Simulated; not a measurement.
AuCu3-type CmPd₃

The computed numbers are results of PBE, scalar-relativistic (collinear spin) in a plane-wave PAW code at 420 eV, 8×8×4 k-mesh, Gaussian smearing of 0.05 eV. The datasets are the program's generated set soft_2.

```cif
data_structure
_symmetry_space_group_name_H-M 'P 1'
_symmetry_Int_Tables_number 1
_cell_length_a 4.1664
_cell_length_b 5.8922
_cell_length_c 8.3328
_cell_angle_alpha 45.000
_cell_angle_beta 90.000
_cell_angle_gamma 90.000
_cell_volume 144.65
loop_
_atom_site_label
_atom_site_type_symbol
_atom_site_fract_x
_atom_site_fract_y
_atom_site_fract_z
_atom_site_occupancy
Cm1 Cm 0.00000 0.00000 0.00000 1
Pd1 Pd 0.00000 0.50000 0.00000 1
Pd2 Pd 0.50000 0.50000 0.75000 1
Pd3 Pd 0.50000 0.00000 0.25000 1
Cm2 Cm 0.00000 0.00000 0.50000 1
Pd4 Pd 0.00000 0.50000 0.50000 1
Pd5 Pd 0.50000 0.50000 0.25000 1
Pd6 Pd 0.50000 0.00000 0.75000 1
```

The compound is reported in the structure type of the start.

Magnetic state: antiferromagnetic, site spin moments Cm 6.66, -6.66 μB.

Which orbitals carry the states at the Fermi level, and how many states are there?

Within 0.1 eV of it: Pd 4d 37 %, Cm 6d 37 %, Cm 7s 18 % (shares among the projected shells). The Fermi level sits on a steep edge: the density of states is 3.6, 2.9 and 2.5 states/eV per cell at −0.1, 0 and +0.1 eV.

Density of states (tetrahedra, averaged over 0.3 eV; states/eV per cell of 8 atoms; energy in eV from the Fermi level; projections on Löwdin-orthogonalised atomic orbitals, summed over sites):

```csv
E,total,Pd 4d up,Pd 4d down,Cm 5f up,Cm 5f down,Cm 6d up,Cm 7s
-6.40,0.0,0.0,0.0,0.0,0.0,0.0,0.0
-6.10,0.1,0.0,0.0,0.0,0.0,0.0,0.1
-5.80,0.3,0.0,0.0,0.0,0.0,0.0,0.3
-5.50,0.5,0.0,0.0,0.0,0.0,0.0,0.4
-5.20,0.7,0.0,0.0,0.0,0.0,0.0,0.5
-4.90,1.0,0.0,0.0,0.0,0.0,0.0,0.7
-4.60,1.3,0.1,0.1,0.0,0.0,0.1,0.7
-4.30,4.7,1.2,1.2,0.0,0.0,0.5,1.0
-4.00,12.2,4.3,4.3,0.1,0.1,1.0,1.1
-3.70,22.7,9.1,9.1,0.4,0.4,1.2,0.6
-3.40,20.1,8.4,8.4,0.6,0.6,0.7,0.3
-3.10,13.6,5.7,5.7,0.5,0.5,0.5,0.1
-2.80,14.7,6.0,6.0,0.7,0.7,0.5,0.0
-2.50,25.3,8.0,8.0,4.1,4.1,0.3,0.1
-2.20,23.8,8.1,8.1,2.8,2.8,0.7,0.2
-1.90,36.7,11.5,11.5,5.5,5.5,0.9,0.2
-1.60,26.1,7.8,7.8,4.7,4.7,0.3,0.2
-1.30,19.9,6.8,6.8,2.4,2.4,0.5,0.2
-1.00,18.9,7.0,7.0,1.8,1.8,0.4,0.1
-0.70,9.8,3.9,3.9,0.3,0.3,0.3,0.3
-0.40,10.4,4.2,4.2,0.1,0.1,0.4,0.5
-0.10,4.5,1.2,1.2,0.1,0.1,0.5,0.5
0.20,2.0,0.2,0.2,0.1,0.1,0.4,0.4
0.50,1.1,0.1,0.1,0.0,0.0,0.2,0.2
0.80,1.1,0.1,0.1,0.1,0.1,0.2,0.2
1.10,0.8,0.0,0.0,0.1,0.1,0.1,0.1
1.40,0.7,0.0,0.0,0.1,0.1,0.1,0.1
1.70,5.3,0.2,0.2,2.1,2.1,0.1,0.0
2.00,39.2,0.9,0.9,17.4,17.4,0.6,0.1
2.30,9.3,0.6,0.6,1.3,1.3,1.3,0.1
2.60,10.5,0.8,0.8,0.6,0.6,2.4,0.2
2.90,8.7,0.6,0.6,0.2,0.2,2.5,0.2
3.20,8.6,0.6,0.6,0.1,0.1,2.6,0.1
3.50,6.2,0.4,0.4,0.1,0.1,2.1,0.0
3.80,2.8,0.2,0.2,0.0,0.0,1.0,0.0
4.10,2.3,0.1,0.1,0.0,0.0,0.8,0.0
4.40,2.1,0.1,0.1,0.0,0.0,0.7,0.0
4.70,1.6,0.1,0.1,0.0,0.0,0.5,0.0
5.00,1.4,0.1,0.1,0.0,0.0,0.4,0.1
5.30,2.7,0.1,0.1,0.0,0.0,0.7,0.2
5.60,2.5,0.1,0.1,0.0,0.0,0.7,0.2
5.90,3.5,0.1,0.1,0.0,0.0,0.9,0.3
```

Without a U the 5f levels of Cm lie too near the Fermi level, so their share of the states there, and what hangs on it, is overstated. Spin–orbit coupling, which matters for such heavy elements, is left out. The run wasn't fully tested for a lower electronic state. Site moments are of spin, integrated over atomic spheres.

Timing: a run of the calculation behind this (8 atoms in its input, 2 SCF iterations) took 3.8 min on 2 threads (processor not recorded). The program was a development build.
